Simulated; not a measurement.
Relaxed SiO₂ (space group P6_322):

```
SiO2
1.0
    5.01187     0.00000     0.00000
   -2.50594     4.34041     0.00000
    0.00000     0.00000     8.53970
Si O
4 8
Direct
  0.66667   0.33333   0.93704
  0.33333   0.66667   0.43704
  0.66667   0.33333   0.56296
  0.33333   0.66667   0.06296
  0.00000   0.41142   0.00000
  0.58858   0.00000   0.50000
  0.58858   0.58858   0.00000
  0.00000   0.58858   0.50000
  0.41142   0.00000   0.00000
  0.41142   0.41142   0.50000
  0.66667   0.33333   0.75000
  0.33333   0.66667   0.25000
```

A phonon eigenvector at Γ is frozen into this cell: atom i moves by Q times the vector below, so Q is the largest atomic displacement, in Å. The cell is held. It is one choice among 2 degenerate patterns.

| atom | x | y | z |
|---|---|---|---|
| Si1 | 0.049 | -0.572 | 0.000 |
| Si2 | -0.049 | 0.572 | 0.000 |
| Si3 | 0.049 | 0.572 | 0.000 |
| Si4 | -0.049 | -0.572 | 0.000 |
| O5 | -0.011 | -0.767 | 0.309 |
| O6 | 0.000 | 0.786 | -0.619 |
| O7 | 0.011 | -0.767 | 0.309 |
| O8 | 0.011 | 0.767 | 0.309 |
| O9 | 0.000 | -0.786 | -0.619 |
| O10 | -0.011 | 0.767 | 0.309 |
| O11 | 0.219 | 0.000 | 0.000 |
| O12 | -0.219 | 0.000 | 0.000 |

All values below come from LDA (plane waves to 420 eV, PAW, scalar-relativistic). k mesh 6×6×3 (Γ-centred), fixed occupations. SiO2 was relaxed with its symmetry unable to fall. This structure of SiO2 comes from the Materials Project and wasn't matched to a measured cell, so whether it has been observed is unchecked; the measured cells at hand, which include high-temperature quartz (No. 180), have space group No. 92 or 136 or 152 or 180. ΔE is measured from the undisplaced structure.

```
Q (Å)    ΔE (meV/cell)
-------  -------------
-0.2750            8.4
-0.2292       withheld
-0.1833            0.1
-0.1375           -0.6
-0.0917           -0.5
-0.0458           -0.2
0.0000             0.0
0.0458            -0.2
0.0917            -0.5
0.1375            -0.6
0.1833             0.1
0.2292        withheld
0.2750             8.4
```

Fit an even polynomial form (powers 2, 4) to the given rows and predict ΔE at Q = -0.2292.

Least squares on the 11 given rows: ΔE = (-81.95)·Q² + (2552)·Q⁴, in meV/cell with Q in Å; root-mean-square residual 0.03 meV/cell. At -0.2292 the fit gives 2.7 meV/cell; the calculation gives 2.8 meV/cell, so the interpolation is off by -0.1 (-3.6 %). The quadratic term alone would give -4.3 meV/cell: it is negative, as the undisplaced cell is unstable along this move.

(For displaced atoms, the force is minus the slope of the energy, and its curvature is a force constant, which sets phonon frequencies.)
